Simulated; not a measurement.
**Computed properties of Mn$_{3}$CuN**

Mn$_{3}$CuN:
```
CELL_PARAMETERS angstrom
      3.99870     0.00000     0.00000
      0.00000     3.99870     0.00000
      0.00000     0.00000     3.99870
ATOMIC_POSITIONS crystal
  Mn 0.00000 0.50000 0.50000
  Mn 0.50000 0.00000 0.50000
  Mn 0.50000 0.50000 0.00000
  Cu 0.00000 0.00000 0.00000
  N  0.50000 0.50000 0.50000
```
The run started spin-polarised and ended ferromagnetic.

Space group Pm-3m (No. 221), anti-perovskite; conventional cell a = b = c = 3.999 Å, α = β = γ = 90.00°.

Method: HSE06 in a plane-wave PAW code. The cell and atoms are relaxed at this level. Other levels are named where they apply.

Cell and energy:

```json
{
 "volume_per_atom": "12.79 Å³",
 "density": "6.29 g/cm³"
}
```

Electronic structure:

```json
{
  "electronic_character": "metallic (no gap)"
}
```

Magnetism:

```json
{
 "magnetic_order": "ferromagnetic",
 "net_moment": "2.23 μB per atom"
}
```

Mechanics:

```json
{
  "Bulk modulus (Birch–Murnaghan fit)": "129 GPa",
  "Pressure derivative B′": "4.0"
}
```

Charges:

```json
{
  "bader_charges": "Mn +0.81, Cu -0.68, N -1.75 e"
}
```

The first step of the workflow began from a Materials Project structure, measured or hypothetical; the Crystallography Open Database copy checked does not list it. Whether it is the stable phase at ambient conditions was not checked. The cell keeps a stress of up to 0.2 GPa. The cell was relaxed with HSE06 under the symmetry of its start; its stability against distortions is not shown here. The final state is ferromagnetic, chosen from 4 collinear starts compared on coarse meshes with r²SCAN at the smaller, unrelaxed starting cell, a = 3.714 Å (ties went to the first, and starts can fall back to one state), not a proven ground state. Other orbital occupations within this spin state were not tried. For itinerant 3d metals, meta-GGAs of the SCAN family and hybrids are commonly reported to give too large moments. The hybrid run found no gap, on a coarse k-mesh.

Potentials: the later of the program's two PAW sets.
